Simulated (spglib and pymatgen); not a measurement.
# TaN: a form to analyse

Space group P-62m (No. 189); a = 5.208 Å, b = 5.208 Å, c = 2.915 Å, α = 90.00°, β = 90.00°, γ = 120.00°

```
atom  site  symmetry       x       y       z
----  ----  --------  ------  ------  ------
Ta      1a      -62m  0.0000  0.0000  0.0000
Ta      2d      -6..  0.3333  0.6667  0.5000
N       3f       m2m  0.0000  0.3924  0.0000
```

Problem. Which lines does a powder of this crystal give with Cu Kα radiation (λ = 1.54184 Å)?

Solution. Simulated powder pattern, Cu Kα, λ = 1.54184 Å (kinematic, ideal powder, no thermal factors, no anomalous dispersion; the 30 strongest lines at most, above 1 %, up to 2θ = 90°):

```csv
2θ (°),I/Imax (%),hkl
30.67,3.1,(0001)
34.44,100,(1 1 -2 0)
36.71,77,(1 0 -1 1)
46.78,12,(1 1 -2 1)
51.21,35,(2 0 -2 1)
61.69,22,(3 0 -3 0)
63.18,34,(2 1 -3 1)
63.87,6.9,(0002)
70.47,2.6,(3 0 -3 1)
72.60,13,(2 2 -4 0)
74.63,23,(1 1 -2 2)
80.85,2.3,(2 2 -4 1)
84.22,15,(3 1 -4 1)
```

Coordinates from mp-1279 of the Materials Project (computed, not measured). (spglib and pymatgen; tolerance 0.01 Å.)
